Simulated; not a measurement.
Input:

Input:
```yaml
crystal:
  lattice:
    - [3.3324868985, -3.3759099118, 0.0]
    - [3.3324868985, 3.3759099118, 0.0]
    - [0.0, 0.0, 3.1371398807]
  atoms:  # started spin-polarised (site moments not shown); ended ferromagnetic
    - { symbol: Nb, position: [0.5, 0.5, 0.5] }
    - { symbol: Mo, position: [0.0, 0.0, 0.0] }
    - { symbol: O, position: [0.2019313497, 0.2019313497, 0.5] }
    - { symbol: O, position: [0.7980686503, 0.7980686503, 0.5] }
    - { symbol: O, position: [0.6926761573, 0.3073238427, 0.0] }
    - { symbol: O, position: [0.3073238427, 0.6926761573, 0.0] }
kpoints:
  mp_grid: { grid: [9, 9, 13] }
  band_path:
    path:
      - [[0.0, 0.0, 0.0], [-0.5, 0.5, 0.0], [-0.4936100566, 0.5063899434, 0.0]]  # Γ-Y-C_0
      - [[0.4936100566, 0.4936100566, 0.0], [0.0, 0.0, 0.0], [0.0, 0.0, 0.5], [0.4936100566, 0.4936100566, 0.5]]  # Σ_0-Γ-Z-A_0
      - [[-0.4936100566, 0.5063899434, 0.5], [-0.5, 0.5, 0.5], [-0.5, 0.5, 0.0]]  # E_0-T-Y
      - [[0.0, 0.0, 0.0], [0.0, 0.5, 0.0], [0.0, 0.5, 0.5], [0.0, 0.0, 0.5], [-0.5, 0.5, 0.5]]  # Γ-S-R-Z-T
    npoints: 10
hamiltonian:
  xc: r2scan
  pseudopotentials: { kind: paw }
magnetization: { spin_polarized: true }
scf:
  n_extra_bands: 13
  convergence: { dr2_threshold: 0.0000000001 }
  occupations: { method: gaussian, width: 0.05 }
checkpoint: { write: metal.run }
output:
  forces: true
  stress: true
  eigenvalues: true
  cutoff_correction: 700 eV
  dos:
    e_range: [-15.0, 12.0]
    de: 0.05
    nscf_kmesh: { grid: [13, 13, 20] }
    projected: { site_lists: { cell: [Mo, Nb, O] } }
```

Output (shortened):

```
Pseudopotential: Nb, paw, valence charge 13
Pseudopotential: Mo, paw, valence charge 14
Pseudopotential: O, paw, valence charge 6
Functional definition: r2SCAN
Crystal: 6 atoms, lattice volume = 70.587 Å³
Basis set: ecut = 500 eV, 1819 PW (Γ), exchange–correlation on 144×144×96 points (64 copies of the dense FFT grid, shifted against one another)
Bands: 39, of which v1, the nominal top of the filled ones, is band 26 counted from 1 (25 counted from 0)
Symmetry: 8 space group operations
Space group: Cmmm (ITA 65), of the structure as read, at distance tolerance 4.1e-5 Å
k-points: 175 of 1053
SCF iter   1: F=—  HF=-11805.440400 eV  |F-HF|=—  |Δ(HF+E_count)|=         —  Δρ=4.47e-2 (↑4.47e-2 ↓3.96e-2)  dr2=6.49e0  dr2_τ=1.67e-1  dr2_m=1.23e-1  M=2.488 μB ∫|m|=2.595 μB  β_m=1.00  ethr=3.10e-3  ⟨swp⟩=5.8  Hψ=54000  notcnv=0  defer=276
Mixer restart at iter 1: flushing history
preconditioner: auto → Kerker (q_TF=auto, 2.584 Å⁻¹)
spin=Collinear: Kerker preconditioning applied to the charge; magnetization (m = ρ↑ − ρ↓) channel mixes plain (no charge-response kernel on spin).
SCF iter   2: F=—  HF=-11806.237160 eV  |F-HF|=—  |Δ(HF+E_count)|=   7.97e-1  Δρ=2.56e-2 (↑2.56e-2 ↓2.49e-2)  dr2=2.35e0  dr2_τ=2.02e-2  dr2_m=2.41e-2  M=2.764 μB ∫|m|=2.795 μB  β_m=0.78  ethr=3.10e-3  ⟨swp⟩=2.4  Hψ=25491  notcnv=0  defer=2169  κ⁻¹=1.0e0(r=1)
SCF iter   3: F=—  HF=-11807.919013 eV  |F-HF|=—  |Δ(HF+E_count)|=    1.68e0  Δρ=2.01e-2 (↑2.01e-2 ↓1.84e-2)  dr2=7.45e-1  dr2_τ=1.02e-2  dr2_m=2.02e-2  M=2.989 μB ∫|m|=3.011 μB  β_m=1.00  ethr=3.10e-3  ⟨swp⟩=2.3  Hψ=20047  notcnv=0  defer=2179  κ⁻¹=6.6e-2(r=2)
SCF iter   4: F=—  HF=-11808.876715 eV  |F-HF|=—  |Δ(HF+E_count)|=   9.58e-1  Δρ=1.45e-2 (↑1.45e-2 ↓1.38e-2)  dr2=4.69e-1  dr2_τ=4.21e-3  dr2_m=1.62e-3  M=3.000 μB ∫|m|=3.027 μB  β_m=1.00  ethr=1.46e-3  ⟨swp⟩=2.1  Hψ=18859  notcnv=0  defer=2177  κ⁻¹=1.8e-2(r=3)
SCF iter   5: F=—  HF=-11809.502888 eV  |F-HF|=—  |Δ(HF+E_count)|=   6.26e-1  Δρ=8.85e-3 (↑8.85e-3 ↓8.43e-3)  dr2=2.20e-1  dr2_τ=1.75e-3  dr2_m=1.67e-3  M=3.000 μB ∫|m|=3.043 μB  β_m=1.00  ethr=9.20e-4  ⟨swp⟩=2.0  Hψ=21911  notcnv=0  defer=2178  κ⁻¹=3.6e-3(r=4)
SCF iter   6: F=—  HF=-11809.584840 eV  |F-HF|=—  |Δ(HF+E_count)|=         —  Δρ=5.39e-3 (↑5.39e-3 ↓5.18e-3)  dr2=7.03e-2  dr2_τ=1.03e-3  dr2_m=2.50e-3  M=2.998 μB ∫|m|=3.046 μB  β_m=1.00  ethr=4.32e-4  ⟨swp⟩=2.8  Hψ=25568  notcnv=0  defer=2170
Mixer restart at iter 6: flushing history
SCF iter   7: F=—  HF=-11809.589036 eV  |F-HF|=—  |Δ(HF+E_count)|=   4.20e-3  Δρ=3.92e-3 (↑3.83e-3 ↓3.92e-3)  dr2=4.58e-2  dr2_τ=4.87e-4  dr2_m=6.80e-5  M=2.998 μB ∫|m|=3.046 μB  β_m=1.00  ethr=1.38e-4  ⟨swp⟩=1.7  Hψ=14220  notcnv=0  defer=2170  κ⁻¹=1.0e0(r=1)…
SCF iter   8: F=—  HF=-11809.587335 eV  |F-HF|=—  |Δ(HF+E_count)|=   1.70e-3  Δρ=1.81e-3 (↑1.79e-3 ↓1.81e-3)  dr2=9.79e-3  dr2_τ=1.33e-4  dr2_m=1.99e-4  M=2.999 μB ∫|m|=3.047 μB  β_m=1.00  ethr=8.97e-5  ⟨swp⟩=2.0  Hψ=16245  notcnv=0  defer=2170  κ⁻¹=6.7e-2(r=2)
SCF iter  25: F=-11809.588973 eV  HF=-11809.588973 eV  |F-HF|=0.00e0  |Δ(HF+E_count)|=  9.09e-12  Δρ=8.07e-8 (↑8.07e-8 ↓7.49e-8)  dr2=1.04e-11  dr2_τ=2.77e-13  dr2_m=6.16e-13  M=2.999 μB ∫|m|=3.049 μB  ethr=1.00e-12  ⟨swp⟩=8.7  Hψ=59620  notcnv=0
SCF 1 converged in 25 iterations: F = -11809.588973 eV  dr2 = 1.04e-11
Stability not checked (another_mixer)
NSCF: frozen V_eff on 114 k-points
NSCF: frozen V_eff on 539 k-points
SCF converged after 25 iterations
Magnetization: 2.9987 μB (26.9994 up, 24.0006 down)
Absolute magnetization: 3.0503 μB (∫|ρ↑−ρ↓|, with the PAW one-centre terms)
Spin contamination: 0.0182 ħ² per cell (⟨S²⟩ above its minimum at these occupations)
Per-site moments (μB) at R_I (Å): [(0.24922458163590094, 0.8194806443821204), (1.49199913616912, 0.8525657590458097), (0.03342475425145082, 0.8194806443821206), (0.03342475425145054, 0.8194806443821204), (0.008433192125985174, 0.840608883068426), …
Free energy (F): -11809.588973 eV
Harris-Foulkes:  -11809.588973 eV  (|F-HF|=0.00e0)
Internal energy: -11809.587566 eV  (E = F + TS)
E sigma→0 (E₀):  -11809.588269 eV
Entropy (-TS):   -0.001407 eV (-0.234 meV/atom)
Estimated correction to a cutoff of 700 eV: -0.024210 eV
Fermi energy:    12.577308 eV
--- Per-component energies (eV) ---
  E_band       = -339.650860
  E_kinetic    = 1537.206270
  E_local      = -3324.737615  (includes V_loc(G=0)·N_el)
  E_nonlocal   = 448.300134
  E_hartree    = 1126.807004
  E_xc         = -641.088418
  E_vxc        = -913.134552  (∫ρ·V_xc dr)
  E_paw        = -6946.583081  (= ΣΔE_a)
  E_vpaw       = -399.040677  (= ΣTr[D̂ρ^β])
  E_aug_tail   = 0.003912  (compensation charges beyond the density's cutoff)
  E_vtau       = 58.137726  (kinetic-family band-sum trace: ∫τ·v_τ [+ j·A + Jᵃ·Aᵃ] dr)
  E_ewald      = -4008.954375
  E_core_change = -0.541398  (= ΣΔE_core)
  E_smearing   = -0.001407  (= −TS)
  E_closure    =  0.000000  (closes the sum)
  Σ components = -11809.588973   (vs F -11809.588973, Δ=0.00e0)
  [band-id]    e_kinetic+e_local+e_nonlocal+2·e_hartree+e_vxc+e_vpaw+e_augmentation_tail+e_vtau = -339.650792   (vs E_band -339.650860, Δ=6.80e-5)
--- Forces (eV/Å), atoms counted from 1 ---
  atom   1  Nb     0.00000000     0.00000000     0.00000000
  atom   2  Mo     0.00000000     0.00000000     0.00000000
  atom   3  O     -0.00014339     0.00000000     0.00000000
  atom   4  O      0.00014339     0.00000000     0.00000000
  atom   5  O      0.00000000    -0.00039954     0.00000000
  atom   6  O      0.00000000     0.00039954     0.00000000
  max |Σ_I F_I| component: 0.00e0 eV/Å
--- Stress (GPa, compression-positive) ---
       -0.002524       0.000000       0.000000
        0.000000       0.009354       0.000000
        0.000000       0.000000       0.008135
  P = ⅓ Tr σ = 0.0050 GPa (0.050 kbar)
--- Band table (eV; the first three rows and the last of 350) ---
  k-point 0 ↑: bands = ["-51.9080", "-46.7727", "-25.4703", "-25.4339", "-25.2500", "-22.2259", "-22.1715", "-21.9542", "-9.1320", "-8.4485", "-7.4715", "-7.2163", "3.6508", "3.8010", "4.6398", "5.0637", "5.6919", "7.4028", "7.5439", "7.7099", "8.7120", …
  k-point 1 ↑: bands = ["-51.9065", "-46.7701", "-25.4686", "-25.4291", "-25.2723", "-22.2166", "-22.1692", "-21.9942", "-9.0677", "-8.4070", "-7.5253", "-7.2488", "3.7344", "3.8921", "4.7038", "5.0806", "5.6551", "7.4843", "7.5253", "7.6332", "8.4408", …
  k-point 2 ↑: bands = ["-51.9023", "-46.7628", "-25.4638", "-25.4157", "-25.3338", "-22.1907", "-22.1631", "-22.1035", "-8.8895", "-8.2933", "-7.6725", "-7.3385", "3.9630", "4.1571", "4.8941", "5.1416", "5.5843", "7.0674", "7.6909", "7.8359", "7.8456", …
  k-point 174 ↓: bands = ["-50.0187", "-46.3370", "-23.4988", "-23.3804", "-23.1956", "-22.2458", "-21.7067", "-21.5104", "-8.4173", "-7.7447", "-7.7441", "-7.6825", "5.0348", "5.3475", "5.5630", "5.6708", "5.9846", "6.2342", "6.9435", "7.3557", "8.2489", …
```

Cost: roughly 7 core-minutes on shared cores.

The first step of the workflow began from a Materials Project structure, measured or hypothetical; the Crystallography Open Database copy checked does not list it. With Nb and Mo taken as one species the cell is close to the higher symmetry P4_2/mnm, so it may be an ordered model of a mixed-site phase. Whether it is the stable phase at ambient conditions was not checked. Symmetry was held in the r²SCAN relaxation; its stability against distortions is not shown here. Spin order of the final state: ferromagnetic, chosen from 2 collinear starts compared on coarse meshes (ties went to the first, and starts can fall back to one state), not a proven ground state. Other orbital occupations within this spin state were not tried. No Hubbard U is applied. Scalar-relativistic: spin–orbit coupling is off unless named, which matters more the heavier the elements.

Potentials: the later of the program's two PAW sets.

The program is a plane-wave DFT code.
